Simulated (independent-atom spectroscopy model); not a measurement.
# ScSi₃Re₂: ion backscattering

Material: ScSi₃Re₂, density 9.048 g/cm³ (from a DFT-relaxed cell). Simulated ion backscattering from a thin film (Rutherford cross sections with L'Ecuyer screening, mean atomic weights, no energy loss or resonances); ideal resolution, and atoms about as light as the ion give no peak.

Conditions: 1.5 MeV ⁴He ions, scattering angle 170°.

```
energy (keV)  assignment  relative intensity  kinematic factor  cross section (b/sr)
         849          Si                 5.1            0.5657                 0.439
        1052          Sc                 3.9            0.7016                  1.01
        1377          Re               100.0            0.9182                  12.9
```

Problem. How do the shares of the listed intensity compare with the atomic fractions?

Solution. Re: 91.7 % of the intensity, 33.3 % of the atoms; Si: 4.7 % of the intensity, 50.0 % of the atoms; Sc: 3.6 % of the intensity, 16.7 % of the atoms. The Rutherford cross section grows roughly as Z².
